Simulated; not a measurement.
The elements of this relaxed trial crystal are hidden behind letters.

```
lattice vectors (Å)
   5.3249    0.0000    0.0000
  -2.6625    4.6115    0.0000
   0.0000    0.0000    2.8902
fractional positions
X 0.3333 0.6667 0.5000
X 0.6667 0.3333 0.5000
Z 0.5000 0.5000 0.0000
Z 0.0000 0.5000 0.0000
Z 0.5000 0.0000 0.0000
```

Method: DFT PBE, scalar-relativistic, plane waves, PAW. The final run on the 5-atom cell used 420 eV, a Γ-centred 12×12×14 mesh, 0.10 eV smearing and no spin polarisation.

* Space group: P6/mmm (No. 191)
* Conventional cell: a = 5.325 Å, c = 2.890 Å
* Volume per atom: 14.19 Å³
* Density: 5.94 g/cm³
* Energy over the elements: 0.00 eV/atom
* Gap on the 12×12×14 mesh of the 5-atom cell: 0 eV (a metal)

Energies are uncorrected and count from the elements' standard states at the same level.

Task: X is a d-block element of period 5 and Z is a p-block element of period 2. Which elements are they?

Result: X = Rh, Z = O, so the formula is Rh2O3. Density times volume gives a mean mass of 5.94 × 14.19/1.6605 = 50.8 u per atom, and this set has 50.8 u. Rh has 6 O at 2.11 Å; O has 4 Rh at 2.11 Å. 

Symmetry constrained the relaxation, so the result can be a saddle point.

Wall time of the runs with 5 atoms in the input, where recorded: PBE single point, 17 s; PBE cell relaxation, 2.2 min. They ran on one thread of Arm Neoverse V2. Each time covers all that its run computed. The hosts were shared, and the program was a development build.
